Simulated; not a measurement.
Ta:
```
CELL_PARAMETERS angstrom
     -1.64070     1.64070     1.64070
      1.64070    -1.64070     1.64070
      1.64070     1.64070    -1.64070
ATOMIC_POSITIONS crystal
  Ta 0.00000 0.00000 0.00000
```

Relaxed with PBEsol. Special points in fractions of this cell's reciprocal vectors: Γ (0.000, 0.000, 0.000); H (0.500, -0.500, 0.500); N (0.000, 0.000, 0.500); P (0.250, 0.250, 0.250).

Q: List the band energies nearest the Fermi level at these points for plane-wave PAW PBEsol.

A: In eV from the Fermi level; about four levels below and three above (degenerate sets whole), none deeper than 8.9 eV; points with the same levels are listed once.

```csv
k,below,above
Γ,-7.98,0.73 0.73 0.73
H,-3.92 -3.92,7.02 7.02 7.02
N,-4.46 -1.60,1.71 3.97 5.02
P,-1.23 -1.23 -1.23,5.21 5.21 7.22
```

Space group Im-3m (bcc (W type)). Symmetry was held in the PBEsol relaxation. No spin polarisation was allowed. Scalar-relativistic: spin–orbit coupling is off unless named, which matters more the heavier the elements.

Potentials: the earlier of the program's two PAW sets. The files were generated under PBE; for other functionals the program regenerates the frozen cores, and for LDA and PBEsol the local potential too.
